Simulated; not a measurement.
RbCl (rock salt), relaxed with PBEsol (plane waves, PAW): a = b = c = 6.543 Å, α = β = γ = 90.00°.

* **gap (eV)**: 4.90
* **ΔH_f (eV/atom)**: -1.94
* **B₀ by P(V) fit (GPa)**: 16.5
* **K_Hill (GPa)**: 16.5
* **G_Hill (GPa)**: 8.4
* **ε∞**: 2.39
* **electron conductivity mass (mₑ)**: 0.42
* **Θ_D (K)**: 173

Problem. The same phase is relaxed and computed with r²SCAN in the same code. What are the cell and these values now?

Solution. a = 6.615 Å, b = 6.615 Å, c = 6.615 Å, α = 90.00°, β = 90.00°, γ = 90.00°.

gap (eV): 5.55
ΔH_f (eV/atom): -2.17
B₀ by P(V) fit (GPa): 16.7
K_Hill (GPa): 16.7
G_Hill (GPa): 8.3
ε∞: 2.24
electron conductivity mass (mₑ): 0.43
Θ_D (K): 174

All cells were relaxed under the symmetry of their starts (and spin orders); stability against distortions was not tested throughout. Scalar-relativistic: spin–orbit coupling is off unless named, which matters more the heavier the elements.

Potentials: the later of the program's two PAW sets.

The program is a plane-wave DFT code.

Formation energies count from the lowest solids of the elements computed at the same level, not from gases.
